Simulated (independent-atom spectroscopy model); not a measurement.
# X-ray reflectivity of CuO / MgO

Simulated: specular X-ray reflectivity by Parratt recursion with Névot-Croce roughness and Henke factors; no beam divergence or background; θ is the grazing angle of incidence, not 2θ. Photon energy 17479.3 eV; layers from the top.

```
layer  density (g/cm³)  thickness (nm)  roughness of its top (nm)
  CuO              5.9            3.64                       0.63
  MgO             3.58       substrate                       0.82
```

(θ (°), log₁₀ R): (0.100, -0.02), (0.150, -0.76), (0.200, -1.29), (0.250, -1.69), (0.300, -2.06), (0.350, -2.44), (0.400, -2.83), (0.450, -3.25), (0.500, -3.67), (0.550, -4.04), (0.600, -4.30), (0.650, -4.45), (0.700, -4.59), (0.750, -4.74), (0.800, -4.94), (0.850, -5.17), (0.900, -5.44), (0.950, -5.73), (1.000, -6.03), (1.050, -6.33), (1.100, -6.61), (1.150, -6.87), (1.200, -7.11), (1.250, -7.36), (1.300, -7.62), (1.350, -7.89), (1.400, -8.18), (1.450, -8.48), (1.500, -8.79)

The reflectivity stays below one half from 0.15° on. Away from its ends the grid shows no minima deeper than 0.02 in log₁₀ R, and log₁₀ R is -8.8 at 1.5°.
